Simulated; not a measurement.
Input:

Input:
```yaml
crystal:
  lattice:
    - [3.2288994662, -3.3532293962, 0.0]
    - [3.2288994662, 3.3532293962, 0.0]
    - [0.0, 0.0, 2.9121864618]
  atoms:
    - { symbol: Cr, position: [0.5, 0.5, 0.5] }
    - { symbol: W, position: [0.0, 0.0, 0.0] }
    - { symbol: O, position: [0.7950516602, 0.2049483398, 0.5] }
    - { symbol: O, position: [0.2049483398, 0.7950516602, 0.5] }
    - { symbol: O, position: [0.7052069427, 0.7052069427, 0.0] }
    - { symbol: O, position: [0.2947930573, 0.2947930573, 0.0] }
kpoints:
  mp_grid: { grid: [9, 9, 14] }
  band_path:
    path:
      - [[0.0, 0.0, 0.0], [-0.5, 0.5, 0.0], [-0.4818048538, 0.5181951462, 0.0]]  # Γ-Y-C_0
      - [[0.4818048538, 0.4818048538, 0.0], [0.0, 0.0, 0.0], [0.0, 0.0, 0.5], [0.4818048538, 0.4818048538, 0.5]]  # Σ_0-Γ-Z-A_0
      - [[-0.4818048538, 0.5181951462, 0.5], [-0.5, 0.5, 0.5], [-0.5, 0.5, 0.0]]  # E_0-T-Y
      - [[0.0, 0.0, 0.0], [0.0, 0.5, 0.0], [0.0, 0.5, 0.5], [0.0, 0.0, 0.5], [-0.5, 0.5, 0.5]]  # Γ-S-R-Z-T
    npoints: 10
hamiltonian:
  xc: r2scan
  pseudopotentials: { kind: paw }
magnetization: { spin_polarized: true }
scf:
  n_extra_bands: 14
  convergence: { dr2_threshold: 0.0000000001 }
  occupations: { method: gaussian, width: 0.05 }
checkpoint: { write: metal.run }
output:
  forces: true
  stress: true
  eigenvalues: true
  cutoff_correction: 700 eV
  dos:
    e_range: [-15.0, 12.0]
    de: 0.05
    nscf_kmesh: { grid: [13, 13, 21] }
    projected: { site_lists: { cell: [Cr, O, W] } }
```

Output (shortened):

```
Pseudopotential: Cr, paw, valence charge 14
Pseudopotential: W, paw, valence charge 14
Pseudopotential: O, paw, valence charge 6
Functional definition: r2SCAN
Crystal: 6 atoms, lattice volume = 63.062 Å³
Basis set: ecut = 500 eV, 1593 PW (Γ), exchange–correlation on 144×144×96 points (64 copies of the dense FFT grid, shifted against one another)
Bands: 40, of which v1, the nominal top of the filled ones, is band 26 counted from 1 (25 counted from 0)
Symmetry: 8 space group operations
Space group: Cmmm (ITA 65), of the structure as read, at distance tolerance 4.0e-5 Å
k-points: 200 of 1134
SCF iter   1: F=—  HF=-16058.368374 eV  |F-HF|=—  |Δ(HF+E_count)|=         —  Δρ=7.48e-2 (↑7.48e-2 ↓4.78e-2)  dr2=1.07e1  dr2_τ=2.10e-1  dr2_m=7.42e-1  M=3.318 μB ∫|m|=3.396 μB  β_m=1.00  ethr=3.10e-3  ⟨swp⟩=6.0  Hψ=65604  notcnv=0  defer=102
Mixer restart at iter 1: flushing history
preconditioner: auto → Kerker (q_TF=auto, 2.642 Å⁻¹)
spin=Collinear: Kerker preconditioning applied to the charge; magnetization (m = ρ↑ − ρ↓) channel mixes plain (no charge-response kernel on spin).
SCF iter   2: F=—  HF=-16057.869833 eV  |F-HF|=—  |Δ(HF+E_count)|=   4.99e-1  Δρ=3.42e-2 (↑3.42e-2 ↓3.23e-2)  dr2=4.63e0  dr2_τ=3.20e-2  dr2_m=1.05e-2  M=3.365 μB ∫|m|=3.434 μB  β_m=1.00  ethr=3.10e-3  ⟨swp⟩=2.0  Hψ=32082  notcnv=0  defer=2918  κ⁻¹=1.0e0(r=1)
SCF iter   3: F=—  HF=-16057.534522 eV  |F-HF|=—  |Δ(HF+E_count)|=   3.35e-1  Δρ=1.81e-2 (↑1.81e-2 ↓1.79e-2)  dr2=9.40e-1  dr2_τ=9.31e-3  dr2_m=1.71e-2  M=3.246 μB ∫|m|=3.342 μB  β_m=1.00  ethr=3.10e-3  ⟨swp⟩=2.3  Hψ=24743  notcnv=0  defer=2918  κ⁻¹=1.1e-1(r=2)
SCF iter   4: F=—  HF=-16057.545785 eV  |F-HF|=—  |Δ(HF+E_count)|=   1.13e-2  Δρ=1.19e-2 (↑1.10e-2 ↓1.19e-2)  dr2=1.85e-1  dr2_τ=4.90e-3  dr2_m=2.51e-3  M=3.190 μB ∫|m|=3.308 μB  β_m=1.00  ethr=1.81e-3  ⟨swp⟩=2.4  Hψ=23700  notcnv=0  defer=2730  κ⁻¹=1.3e-2(r=3)
SCF iter   5: F=—  HF=-16057.668852 eV  |F-HF|=—  |Δ(HF+E_count)|=         —  Δρ=6.88e-3 (↑6.88e-3 ↓5.73e-3)  dr2=6.30e-2  dr2_τ=1.19e-3  dr2_m=9.50e-4  M=3.183 μB ∫|m|=3.303 μB  β_m=1.00  ethr=3.56e-4  ⟨swp⟩=2.5  Hψ=24248  notcnv=0  defer=2730
Mixer restart at iter 5: flushing history
SCF iter   6: F=—  HF=-16057.702648 eV  |F-HF|=—  |Δ(HF+E_count)|=   3.38e-2  Δρ=4.93e-3 (↑4.93e-3 ↓4.76e-3)  dr2=4.15e-2  dr2_τ=6.89e-4  dr2_m=3.38e-5  M=3.183 μB ∫|m|=3.298 μB  β_m=1.00  ethr=1.21e-4  ⟨swp⟩=2.0  Hψ=18495  notcnv=0  defer=2730  κ⁻¹=1.0e0(r=1)…
SCF iter   7: F=—  HF=-16057.746534 eV  |F-HF|=—  |Δ(HF+E_count)|=   4.39e-2  Δρ=2.01e-3 (↑1.72e-3 ↓2.01e-3)  dr2=1.13e-2  dr2_τ=6.53e-5  dr2_m=5.68e-5  M=3.183 μB ∫|m|=3.295 μB  β_m=1.00  ethr=7.98e-5  ⟨swp⟩=2.4  Hψ=28591  notcnv=0  defer=2730  κ⁻¹=2.6e-2(r=2)
SCF iter   8: F=—  HF=-16057.746780 eV  |F-HF|=—  |Δ(HF+E_count)|=   2.46e-4  Δρ=1.01e-3 (↑9.49e-4 ↓1.01e-3)  dr2=3.72e-3  dr2_τ=3.09e-5  dr2_m=4.45e-6  M=3.182 μB ∫|m|=3.295 μB  β_m=1.00  ethr=2.17e-5  ⟨swp⟩=1.7  Hψ=18333  notcnv=0  defer=2730  κ⁻¹=1.2e-2(r=3)
SCF iter  23: F=-16057.746870 eV  HF=-16057.746870 eV  |F-HF|=3.64e-12  |Δ(HF+E_count)|=  2.18e-11  Δρ=6.23e-8 (↑6.23e-8 ↓5.69e-8)  dr2=9.07e-12  dr2_τ=1.28e-13  dr2_m=2.78e-13  M=3.180 μB ∫|m|=3.293 μB  ethr=1.00e-12  ⟨swp⟩=9.2  Hψ=73221  notcnv=0
SCF 1 converged in 23 iterations: F = -16057.746870 eV  dr2 = 9.07e-12
Stability not checked (another_mixer)
NSCF: frozen V_eff on 114 k-points
NSCF: frozen V_eff on 539 k-points
SCF converged after 23 iterations
Magnetization: 3.1804 μB (27.5902 up, 24.4098 down)
Absolute magnetization: 3.2979 μB (∫|ρ↑−ρ↓|, with the PAW one-centre terms)
Spin contamination: 0.0210 ħ² per cell (⟨S²⟩ above its minimum at these occupations)
Per-site moments (μB) at R_I (Å): [(2.427816273598638, 0.8121456934545508), (0.10710026260267126, 0.7852821449182348), (-0.0029402831802466363, 0.8162351178137093), (-0.002940283180246801, 0.8162351178137093), (0.009542547599220495, 0.7852821449182348), …
Free energy (F): -16057.746870 eV
Harris-Foulkes:  -16057.746870 eV  (|F-HF|=3.64e-12)
Internal energy: -16057.745858 eV  (E = F + TS)
E sigma→0 (E₀):  -16057.746364 eV
Entropy (-TS):   -0.001012 eV (-0.169 meV/atom)
Estimated correction to a cutoff of 700 eV: -0.023837 eV
Fermi energy:    12.843682 eV
--- Per-component energies (eV) ---
  E_band       = -480.412456
  E_kinetic    = 1494.957682
  E_local      = -3825.323627  (includes V_loc(G=0)·N_el)
  E_nonlocal   = 270.242394
  E_hartree    = 1466.141352
  E_xc         = -677.704720
  E_vxc        = -877.774087  (∫ρ·V_xc dr)
  E_paw        = -10436.431432  (= ΣΔE_a)
  E_vpaw       = -527.101543  (= ΣTr[D̂ρ^β])
  E_aug_tail   = 0.004597  (compensation charges beyond the density's cutoff)
  E_vtau       = 52.299439  (kinetic-family band-sum trace: ∫τ·v_τ [+ j·A + Jᵃ·Aᵃ] dr)
  E_ewald      = -4348.644063
  E_core_change = -0.988040  (= ΣΔE_core)
  E_smearing   = -0.001012  (= −TS)
  E_closure    = 0.000000  (closes the sum)
  Σ components = -16057.746870   (vs F -16057.746870, Δ=0.00e0)
  [band-id]    e_kinetic+e_local+e_nonlocal+2·e_hartree+e_vxc+e_vpaw+e_augmentation_tail+e_vtau = -480.412443   (vs E_band -480.412456, Δ=1.33e-5)
--- Forces (eV/Å), atoms counted from 1 ---
  atom   1  Cr     0.00000000     0.00000000     0.00000000
  atom   2  W      0.00000000     0.00000000     0.00000000
  atom   3  O      0.00000000     0.00175831     0.00000000
  atom   4  O      0.00000000    -0.00175831     0.00000000
  atom   5  O     -0.00120438     0.00000000     0.00000000
  atom   6  O      0.00120438     0.00000000     0.00000000
  max |Σ_I F_I| component: 0.00e0 eV/Å
--- Stress (GPa, compression-positive) ---
        0.002494       0.000000       0.000000
        0.000000      -0.009182       0.000000
        0.000000       0.000000       0.006097
  P = ⅓ Tr σ = -0.0002 GPa (-0.002 kbar)
--- Band table (eV; the first three rows and the last of 400) ---
  k-point 0 ↑: bands = ["-65.6219", "-63.9207", "-34.1162", "-34.0923", "-34.0817", "-29.4524", "-29.0404", "-28.9806", "-9.5128", "-8.3128", "-7.5535", "-7.3712", "3.2484", "3.8361", "4.4655", "5.5032", "6.5101", "6.9470", "7.5588", "8.0395", "9.2995", …
  k-point 1 ↑: bands = ["-65.6203", "-63.9200", "-34.1149", "-34.0917", "-34.0893", "-29.4499", "-29.0340", "-29.0137", "-9.4549", "-8.2820", "-7.5971", "-7.3755", "3.3415", "3.9040", "4.5289", "5.4034", "6.3551", "7.1170", "7.6975", "7.7980", "8.9572", …
  k-point 2 ↑: bands = ["-65.6160", "-63.9183", "-34.1110", "-34.1108", "-34.0900", "-29.4429", "-29.1054", "-29.0161", "-9.2916", "-8.1959", "-7.7186", "-7.3876", "3.5875", "4.1149", "4.7177", "5.2369", "6.0452", "7.2248", "7.4760", "7.9551", "8.2831", …
  k-point 199 ↓: bands = ["-65.4625", "-60.2198", "-30.5395", "-30.3554", "-30.3501", "-29.4265", "-29.1878", "-28.7708", "-8.5044", "-8.1033", "-7.5933", "-7.5001", "4.4174", "4.5367", "5.1083", "5.2991", "5.9744", "6.1418", "7.0725", "7.5378", "8.1761", …
```

Cost: about 9 core-minutes (a rough figure) on shared cores.

The workflow started from a Materials Project entry (that database holds measured and hypothetical structures alike); the Crystallography Open Database copy checked does not list it. Its standing as an ambient phase is unchecked. Symmetry was held in the r²SCAN relaxation; whether a distortion lowers the energy is not shown. Magnetic state: the run started spin-polarised, from site moments left out of the input above, and ended ferromagnetic, the only order run, not a proven ground state. Other orbital occupations within this spin state were not tried. No Hubbard U is applied. For itinerant 3d metals, meta-GGAs of the SCAN family and hybrids are commonly reported to give too large moments. The compound may be a true metal, but semilocal functionals without U, or a wrong spin order, can also close a gap. Scalar-relativistic: spin–orbit coupling is off unless named, which matters more the heavier the elements.

Potentials: the later of the program's two PAW sets.

The program is a plane-wave DFT code.
